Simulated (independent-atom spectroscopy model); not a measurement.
# VSb₂: calculated X-ray and electron spectroscopy data

Density 8.079 g/cm³ (from a cell in the Crystallography Open Database); formula mass 294 g/mol; mass fractions V 17.3 %, Sb 82.7 %.

**X-ray fluorescence.** Calculated with the Sherman equation for a thick sample under monochromatic light: primary fluorescence only, ideal detector. Only a fixed set of main lines is modelled (Kα, Kβ; from Sc Lℓ, Lη, Lα, Lβ1-4,6,15, Lγ1-3; from Gd Mα and Mβ, which are rough), and Siegbahn partners within 80 eV are merged at their weighted mean. Lines under 1 keV or 0.3 % are left out.

Conditions: 20.216 keV photons, incidence 90°, take-off 30° from the surface.

| energy (keV) | assignment | relative intensity | depth (μm) |
| --- | --- | --- | --- |
| 3.188 | Sb Lℓ | 2.8 | 1.2 |
| 3.437 | Sb Lη | 1.3 | 1.4 |
| 3.604 | Sb Lα1,2 | 100.0 | 1.6 |
| 3.844 | Sb Lβ1 | 60.7 | 1.9 |
| 3.915 | Sb Lβ3,4 | 51.3 | 1.9 |
| 3.980 | Sb Lβ6 | 0.99 | 2.0 |
| 4.101 | Sb Lβ2,15 | 17.3 | 2.2 |
| 4.349 | Sb Lγ1 | 3.8 | 0.90 |
| 4.600 | Sb Lγ2,3 | 4.1 | 0.77 |
| 4.950 | V Kα1,2 | 61.5 | 0.80 |
| 5.427 | V Kβ1,3 | 10.2 | 1.0 |

The depth is the 1/e sampling depth of each line in this geometry.

**Photoelectron survey.** Simulated without chemical shifts from Dirac-Slater cross sections, dipole angular factors and TPP-2M paths; analyser transmission is flat. The TPP-2M gap parameter is set to 0, which shortens the paths if the solid is an insulator. Listed are full shells bound by more than 14 eV, with kinetic energy above 150 eV and area above 1 % of the strongest (a doublet is listed only if both partners pass the cuts on binding and kinetic energy, and then whole if its stronger partner passes 1 %); Auger lines and the 2s levels of N, O and F are left out, and shallow levels are bands in real solids.

Conditions: photon energy 1486.7 eV, 54.7° between source and analyser.

```
binding energy (eV)  assignment  relative intensity
               32.1    Sb 4d5/2                15.7
               33.3    Sb 4d3/2                10.9
               37.2        V 3p                 4.2
               66.3        V 3s                 2.2
               95.6       Sb 4p                23.6
              153.2       Sb 4s                 6.8
              512.1     V 2p3/2                19.5
              519.8     V 2p1/2                10.0
              528.2    Sb 3d5/2               100.0
              537.5    Sb 3d3/2                68.7
              626.7        V 2s                10.4
              766.4    Sb 3p3/2                50.0
              812.7    Sb 3p1/2                23.1
              940.0       Sb 3s                14.3
```

**Electron-excited X-ray lines.** Simulated for a thin foil from relativistic binary-encounter-Bethe cross sections with tabulated yields, Coster-Kronig feeding and branching; no absorption or detector response. Only a fixed set of main lines is modelled (Kα, Kβ; from Sc Lℓ, Lη, Lα, Lβ1-4,6,15, Lγ1-3; from Gd Mα and Mβ, which are rough), and Siegbahn partners within 80 eV are merged at their weighted mean. Lines under 0.5 % are left out.

Conditions: 200 keV beam, spectrum up to 20 keV.

Peaks as energy (keV) (assignment, relative intensity): 0.446 (V Lℓ, 4.6), 0.454 (V Lη, 1.5), 0.511 (V Lα1,2, 18.3), 0.518 (V Lβ1, 6.4), 0.590 (V Lβ3,4, 1.6), 3.188 (Sb Lℓ, 3.8), 3.437 (Sb Lη, 1.2), 3.604 (Sb Lα1,2, 100.0), 3.844 (Sb Lβ1, 43.7), 3.915 (Sb Lβ3,4, 16.8), 3.980 (Sb Lβ6, 0.78), 4.101 (Sb Lβ2,15, 12.6), 4.349 (Sb Lγ1, 5.6), 4.600 (Sb Lγ2,3, 3.4), 4.950 (V Kα1,2, 48.8), 5.427 (V Kβ1,3, 6.4).

**X-ray optical constants.** With n = 1 − δ + iβ, δ and β are computed by summing Henke factors over the formula unit; they are rough near edges. The attenuation length counts photoabsorption alone, and no critical angle is given where β exceeds 0.3 δ.

```tsv
hν (eV)	δ	β	attenuation length (μm)	critical angle (°)
91.84	6.774e-02	7.301e-02	0.0147	–
676.8	1.776e-03	1.754e-03	0.0831	–
900	1.286e-03	8.681e-04	0.126	–
1210	8.496e-04	3.516e-04	0.232	–
4510.8	5.903e-05	1.428e-05	1.53	0.623
6403.8	3.398e-05	5.470e-06	2.82	0.472
17479.3	4.627e-06	1.307e-07	43.2	0.174
25000	2.230e-06	3.364e-08	117	0.121
```

The total electron density is 2.07 per Å³.
